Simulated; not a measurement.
## Ac2Te (antiCdI2 structure)

Method: PBE, scalar-relativistic; no spin polarisation; PAW, 600 eV, 10×10×6 k-mesh, Gaussian smearing of 0.05 eV. The datasets are the program's generated set soft_2.

```
Ac Te
1.0
     4.36114    0.00000    0.00000
    -2.18057    3.77685    0.00000
     0.00000    0.00000    7.82044
Ac Te
2 1
Direct
  0.33333 0.66667 0.28755
  0.66667 0.33333 0.71245
  0.00000 0.00000 0.00000
```

The structure was built from a prototype; whether the compound forms in it isn't claimed.

The geometry was relaxed with PBE and stays fixed; the gap of the first row includes a band path, the others are on their meshes. A negative pressure means that the level wants a smaller cell.

```
 level   k-mesh  gap (eV)  P (GPa)  f electrons (Löwdin)  rough cost (core-min)
   PBE  10×10×6     metal      0.0                  0.31                      –
   LDA  10×10×6     metal     -2.8                  0.30                    1.7
PBEsol  10×10×6     metal     -1.8                  0.31                    1.7
```

(1) And under r²SCAN (10×10×6): gap, pressure?

Answer:

(1) Gap zero (metallic), pressure 0.5 GPa; cost about 2.9 core-minutes.

**Reading the ladder.**

To first order a pressure P at this geometry moves the equilibrium volume by ΔV/V ≈ P/B0, with B0 = 30 GPa from PBE's equation of state: r²SCAN 0.49/29.6 = +1.6 %, about 43.6 Å³/atom; PBEsol −1.83/29.6 = −6.2 %, about 40.3 Å³/atom; LDA −2.78/29.6 = −9.4 %, about 38.9 Å³/atom (from 42.94). These are estimates, not relaxations, and those over 6 % overshoot where the cell shrinks, since it stiffens.

The pressures rise from LDA over PBEsol to PBE. The gradient terms favour an uneven density and so weaken the binding; PBEsol's are smaller than PBE's, and LDA has none.

No row holds spin–orbit coupling, which matters for elements this heavy.

Pressures are a third of the stress tensor's trace; costs are rough, on shared cores (Arm Neoverse N1).
